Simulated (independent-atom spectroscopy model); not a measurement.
## X-ray reflectivity of WS₂ / Si

Model calculation of the specular X-ray reflectivity by Parratt recursion with Névot-Croce roughness and Henke factors; no beam divergence or background; θ is the grazing angle of incidence, not 2θ. Photon energy 17479.3 eV; layers from the top.

```tsv
layer	density (g/cm³)	thickness (nm)	roughness of its top (nm)
WS₂	6.74	8.95	0.7
Si	2.33	substrate	0.93
```

(θ (°), log₁₀ R): (0.100, -0.06), (0.150, -0.32), (0.200, -0.89), (0.250, -2.00), (0.300, -2.63), (0.350, -2.41), (0.400, -2.74), (0.450, -3.48), (0.500, -3.94), (0.550, -3.76), (0.600, -3.94), (0.650, -4.44), (0.700, -4.97), (0.750, -5.00), (0.800, -5.11), (0.850, -5.46), (0.900, -5.91), (0.950, -6.17), (1.000, -6.33), (1.050, -6.61), (1.100, -6.99), (1.150, -7.34), (1.200, -7.60), (1.250, -7.89), (1.300, -8.23), (1.350, -8.60), (1.400, -8.94)

The reflectivity stays below one half from 0.15° on. Away from its ends the grid shows 2 minima deeper than 0.02 in log₁₀ R, and log₁₀ R is -8.9 at 1.4°.
